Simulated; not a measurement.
Input:

Input:
```yaml
crystal:
  lattice:
    - [4.0472169891, 0.0, 0.0]
    - [0.0, 4.0472169891, 0.0]
    - [0.0, 0.0, 5.2280134696]
  atoms:
    - { symbol: N, position: [0.0954854493, 0.0954854493, 0.0] }
    - { symbol: N, position: [0.5954854493, 0.4045145507, 0.5] }
    - { symbol: N, position: [0.4045145507, 0.5954854493, 0.5] }
    - { symbol: N, position: [0.9045145507, 0.9045145507, 0.0] }
kpoints:
  mp_grid: { grid: [7, 7, 6] }
hamiltonian:
  xc: r2scan
  dispersion: d4
  pseudopotentials: { kind: paw }
scf:
  occupations: { method: gaussian, width: 0.01 }
relax:
  f_tol: 0.01
  max_steps: 60
  cell: { stress_tol: 0.008 }
output: { eigenvalues: true }
```

Output (shortened):

```
Pseudopotential: N, paw, valence charge 5
Functional definition: r2SCAN
Crystal: 4 atoms, lattice volume = 85.635 Å³
Basis set: ecut = 500 eV, 2187 PW (Γ), exchange–correlation on 120×120×160 points (64 copies of the dense FFT grid, shifted against one another)
Bands: 14, of which v1, the nominal top of the filled ones, is band 10 counted from 1 (9 counted from 0)
Symmetry: 16 space group operations
Space group: P42/mnm (ITA 136), of the structure as read, at distance tolerance 4.4e-5 Å
k-points: 40 of 294
SCF iter   1: F=—  HF=-1539.364238 eV  |F-HF|=—  |Δ(HF+E_count)|=         —  Δρ=7.95e-3  dr2=2.85e-2  dr2_τ=8.98e-1  ethr=1.77e-3  ⟨swp⟩=6.1  Hψ=3168  notcnv=0
preconditioner: auto → none
SCF iter   2: F=—  HF=-1539.403860 eV  |F-HF|=—  |Δ(HF+E_count)|=   3.96e-2  Δρ=3.39e-3  dr2=3.50e-3  dr2_τ=7.27e-4  ethr=1.43e-4  ⟨swp⟩=2.0  Hψ=1362  notcnv=0
SCF iter   3: F=—  HF=-1539.405513 eV  |F-HF|=—  |Δ(HF+E_count)|=   1.65e-3  Δρ=7.11e-4  dr2=1.52e-4  dr2_τ=3.82e-5  ethr=1.75e-5  ⟨swp⟩=2.0  Hψ=1040  notcnv=0
SCF iter   4: F=—  HF=-1539.405569 eV  |F-HF|=—  |Δ(HF+E_count)|=   5.60e-5  Δρ=1.26e-4  dr2=4.94e-6  dr2_τ=1.80e-6  ethr=7.59e-7  ⟨swp⟩=2.0  Hψ=1023  notcnv=0
SCF iter   5: F=—  HF=-1539.405572 eV  |F-HF|=—  |Δ(HF+E_count)|=   3.06e-6  Δρ=1.16e-5  dr2=3.00e-8  dr2_τ=3.96e-9  ethr=2.47e-8  ⟨swp⟩=2.0  Hψ=880  notcnv=0
SCF iter   6: F=-1539.405572 eV  HF=-1539.405572 eV  |F-HF|=5.00e-12  |Δ(HF+E_count)|=   1.27e-8  Δρ=9.78e-7  dr2=2.75e-10  dr2_τ=1.45e-10  ethr=1.50e-10  ⟨swp⟩=2.2  Hψ=2087  notcnv=0
SCF 1 converged in 6 iterations: F = -1539.405572 eV  dr2 = 2.75e-10
relax step   1: F+E_penalty+E_count = -1539.40557248 eV  Δ(F+E_penalty+E_count) = +0.000e0 eV  max|allowed force component| = 3.767e-3 eV/Å  Δτ_max = 0.0000 Å  P = +0.011 GPa  Ω = 85.635 Å³  (6 SCF iters, dr2 threshold 1.00e-7 eV, accepted)
Crystal: 4 atoms, lattice volume = 85.761 Å³
iter 1 solved again at ethr=5.20e-8 eV; its pass at ethr=3.10e-3 eV (dr2=1.04e-5 eV) is discarded
SCF iter   1: F=—  HF=-1539.405510 eV  |F-HF|=—  |Δ(HF+E_count)|=         —  Δρ=1.40e-4  dr2=7.07e-6  dr2_τ=2.26e-5  ethr=5.20e-8  ⟨swp⟩=2.5  Hψ=3424  notcnv=0
preconditioner: auto → none
SCF iter   2: F=—  HF=-1539.405534 eV  |F-HF|=—  |Δ(HF+E_count)|=   2.35e-5  Δρ=7.22e-5  dr2=1.13e-6  dr2_τ=2.53e-7  ethr=3.53e-8  ⟨swp⟩=2.0  Hψ=1034  notcnv=0
SCF iter   3: F=—  HF=-1539.405535 eV  |F-HF|=—  |Δ(HF+E_count)|=   9.28e-7  Δρ=1.82e-5  dr2=8.16e-8  dr2_τ=9.77e-9  ethr=5.67e-9  ⟨swp⟩=2.0  Hψ=960  notcnv=0
SCF iter   4: F=-1539.405535 eV  HF=-1539.405535 eV  |F-HF|=6.29e-10  |Δ(HF+E_count)|=   3.70e-8  Δρ=1.27e-6  dr2=5.36e-10  dr2_τ=4.92e-11  ethr=2.85e-12  ⟨swp⟩=3.8  Hψ=2539  notcnv=0
SCF 2 converged in 4 iterations: F = -1539.405535 eV  dr2 = 5.36e-10
relax step   2: F+E_penalty+E_count = -1539.40553487 eV  Δ(F+E_penalty+E_count) = +3.761e-5 eV  max|allowed force component| = 8.345e-4 eV/Å  Δτ_max = 0.0003 Å  P = +0.016 GPa  Ω = 85.761 Å³  energy of the carried Pulay correction = -5.046e-5 eV  (4 SCF …
Crystal: 4 atoms, lattice volume = 86.223 Å³
Basis set: ecut = 500 eV, 2203 PW (Γ), exchange–correlation on 120×120×160 points (64 copies of the dense FFT grid, shifted against one another)
iter 1 solved again at ethr=7.96e-7 eV; its pass at ethr=3.10e-3 eV (dr2=1.59e-4 eV) is discarded
SCF iter   1: F=—  HF=-1539.405005 eV  |F-HF|=—  |Δ(HF+E_count)|=         —  Δρ=5.30e-4  dr2=1.10e-4  dr2_τ=3.08e-4  ethr=7.96e-7  ⟨swp⟩=2.0  Hψ=3480  notcnv=0
preconditioner: auto → none
SCF iter   2: F=—  HF=-1539.405367 eV  |F-HF|=—  |Δ(HF+E_count)|=   3.62e-4  Δρ=2.65e-4  dr2=1.58e-5  dr2_τ=3.56e-6  ethr=5.52e-7  ⟨swp⟩=2.0  Hψ=1120  notcnv=0
SCF iter   3: F=—  HF=-1539.405374 eV  |F-HF|=—  |Δ(HF+E_count)|=   7.31e-6  Δρ=7.14e-5  dr2=1.23e-6  dr2_τ=1.31e-7  ethr=7.92e-8  ⟨swp⟩=2.0  Hψ=960  notcnv=0
SCF iter   4: F=—  HF=-1539.405371 eV  |F-HF|=—  |Δ(HF+E_count)|=   2.77e-6  Δρ=4.63e-6  dr2=5.05e-9  dr2_τ=7.02e-10  ethr=6.17e-9  ⟨swp⟩=2.0  Hψ=960  notcnv=0
SCF iter   5: F=-1539.405371 eV  HF=-1539.405371 eV  |F-HF|=1.54e-10  |Δ(HF+E_count)|=   8.03e-9  Δρ=1.04e-6  dr2=2.17e-10  dr2_τ=6.04e-11  ethr=3.94e-12  ⟨swp⟩=5.0  Hψ=2208  notcnv=0
SCF 3 converged in 5 iterations: F = -1539.405371 eV  dr2 = 2.17e-10
relax step   3: F+E_penalty+E_count = -1539.40537132 eV  Δ(F+E_penalty+E_count) = +1.635e-4 eV  max|allowed force component| = 1.775e-3 eV/Å  Δτ_max = 0.0011 Å  P = +0.004 GPa  Ω = 86.223 Å³  energy of the carried Pulay correction = -2.353e-4 eV  (5 SCF …
Crystal: 4 atoms, lattice volume = 86.223 Å³
iter 1 solved again at ethr=2.50e-8 eV; its pass at ethr=3.10e-3 eV (dr2=5.00e-6 eV) is discarded
SCF iter   1: F=—  HF=-1539.405587 eV  |F-HF|=—  |Δ(HF+E_count)|=         —  Δρ=2.64e-5  dr2=2.83e-8  dr2_τ=1.04e-7  ethr=2.50e-8  ⟨swp⟩=3.0  Hψ=5005  notcnv=0
preconditioner: auto → none
SCF iter   2: F=—  HF=-1539.405605 eV  |F-HF|=—  |Δ(HF+E_count)|=   1.85e-5  Δρ=1.33e-5  dr2=7.31e-9  dr2_τ=7.07e-8  ethr=1.41e-10  ⟨swp⟩=2.0  Hψ=960  notcnv=0
SCF iter   3: F=—  HF=-1539.405606 eV  |F-HF|=—  |Δ(HF+E_count)|=   3.44e-7  Δρ=5.26e-7  dr2=1.06e-10  dr2_τ=3.20e-11  ethr=3.65e-11  ⟨swp⟩=2.0  Hψ=960  notcnv=0
SCF iter   4: F=—  HF=-1539.405606 eV  |F-HF|=—  |Δ(HF+E_count)|=  3.47e-10  Δρ=1.92e-7  dr2=1.15e-11  dr2_τ=2.58e-12  ethr=1.00e-12  ⟨swp⟩=2.0  Hψ=827  notcnv=0
SCF iter   5: F=-1539.405606 eV  HF=-1539.405606 eV  |F-HF|=4.55e-13  |Δ(HF+E_count)|=  4.96e-11  Δρ=1.83e-8  dr2=1.10e-13  dr2_τ=4.51e-14  ethr=1.00e-12  ⟨swp⟩=4.0  Hψ=2618  notcnv=0
SCF 4 converged in 5 iterations: F = -1539.405606 eV  dr2 = 1.10e-13
relax step   4: F+E_penalty+E_count = -1539.40560554 eV  Δ(F+E_penalty+E_count) = -2.342e-4 eV  max|allowed force component| = 1.193e-3 eV/Å  Δτ_max = 0.0000 Å  P = +0.003 GPa  Ω = 86.223 Å³  stress off target by 5.67e-3 GPa  SCF on the basis re-selected at …
basis re-selected at this cell: Δ(F+E_penalty+E_count) = -2.342e-4 eV, ΔP =  0.000 GPa vs the last step
the relaxation is at rest under the 16 symmetry operations that the run kept from its start: a minimum is not shown …
SCF converged after 5 iterations
Stability not checked: this state was not tested for a lower state beside it, because too few of the mixer's solves of this state at the end of the SCF gave a …
Free energy (F): -1539.405606 eV
Harris-Foulkes:  -1539.405606 eV  (|F-HF|=4.55e-13)
Internal energy: -1539.405606 eV  (E = F + TS)
E sigma→0 (E₀):  -1539.405606 eV
Fermi energy:    -2.062954 eV
--- Per-component energies (eV) ---
  E_band       = -223.574557
  E_kinetic    = 502.946250
  E_local      = -1468.204113  (includes V_loc(G=0)·N_el)
  E_nonlocal   = 190.436775
  E_hartree    = 467.163457
  E_xc         = -227.431831
  E_vxc        = -326.849548  (∫ρ·V_xc dr)
  E_paw        = -515.960828  (= ΣΔE_a)
  E_vpaw       = -79.003138  (= ΣTr[D̂ρ^β])
  E_aug_tail   = 0.000071  (compensation charges beyond the density's cutoff)
  E_vtau       = 22.772233  (kinetic-family band-sum trace: ∫τ·v_τ [+ j·A + Jᵃ·Aᵃ] dr)
  E_ewald      = -488.135986
  E_disp       = -0.101143  (pairwise vdW)
  E_core_change = -0.118258  (= ΣΔE_core)
  E_smearing   =  0.000000  (= −TS)
  E_closure    =  0.000000  (closes the sum)
  Σ components = -1539.405606   (vs F -1539.405606, Δ=0.00e0)
  [band-id]    e_kinetic+e_local+e_nonlocal+2·e_hartree+e_vxc+e_vpaw+e_augmentation_tail+e_vtau = -223.574556   (vs E_band -223.574557, Δ=5.27e-7)
--- Forces (eV/Å), atoms counted from 1 ---
  atom   1  N      0.00119300     0.00119300     0.00000000
  atom   2  N      0.00119300    -0.00119300     0.00000000
  atom   3  N     -0.00119300     0.00119300     0.00000000
  atom   4  N     -0.00119300    -0.00119300     0.00000000
  max |Σ_I F_I| component: 4.16e-17 eV/Å
--- Stress (GPa, compression-positive) ---
        0.005667       0.000000       0.000000
        0.000000       0.005667       0.000000
        0.000000       0.000000      -0.001501
  P = ⅓ Tr σ = 0.0033 GPa (0.033 kbar)
--- Band table (eV; the first three rows and the last of 40) ---
  k-point 0: bands = ["-25.1762", "-25.1028", "-9.4956", "-9.4956", "-7.8353", "-7.2286", "-7.2286", "-7.1162", "-6.9139", "-6.0800", "1.7812", "2.7842", "3.1469", "3.1469"]
  k-point 1: bands = ["-25.1712", "-25.1077", "-9.4930", "-9.4930", "-7.8218", "-7.2966", "-7.2324", "-7.2324", "-6.7252", "-6.1007", "1.8412", "2.7085", "3.1431", "3.1431"]
  k-point 2: bands = ["-25.1577", "-25.1211", "-9.4880", "-9.4880", "-7.7733", "-7.5118", "-7.2399", "-7.2399", "-6.4881", "-6.1693", "2.0096", "2.5089", "3.1355", "3.1355"]
  k-point 39: bands = ["-25.1141", "-25.1141", "-9.8739", "-9.8643", "-7.6874", "-7.6304", "-7.4281", "-7.3914", "-5.9164", "-5.9071", "2.6994", "2.7045", "3.6623", "3.6881"]
--- Relaxed structure (3 steps of the walk, 3 accepted, 1 SCFs on fresh bases) ---
  F+E_penalty+E_count = -1539.40560554 eV   max|allowed force component| = 1.193e-3 eV/Å   (the final SCF, on the basis selected at the relaxed cell)
  cell:  # Å, volume = 86.2234 Å³
    - [4.0573107936471065, 0.0, 0.0]
    - [0.0, 4.0573107936471065, 0.0]
    - [0.0, 0.0, 5.237794646077088]
  atoms:
    - { symbol: N, position: [0.09524449377709085, 0.09524449377709085, 0.0] }
    - { symbol: N, position: [0.595244493777091, 0.40475550622290923, 0.5] }
    - { symbol: N, position: [0.40475550622290923, 0.595244493777091, 0.5] }
    - { symbol: N, position: [0.9047555062229091, 0.9047555062229091, 0.0] }
```

Cost: roughly 30 core-seconds on shared cores.

Space group P4_2/mnm. The start of the workflow was typed in or built on a structure type; the Crystallography Open Database copy checked does not list it. It is not the usual solid phase (space group No. 205). Symmetry was held in the r²SCAN+D4 relaxation; its stability against distortions is not shown here. The substance is a gas or liquid at ambient conditions.

Potentials: the later of the program's two PAW sets.

The program is a plane-wave DFT code.
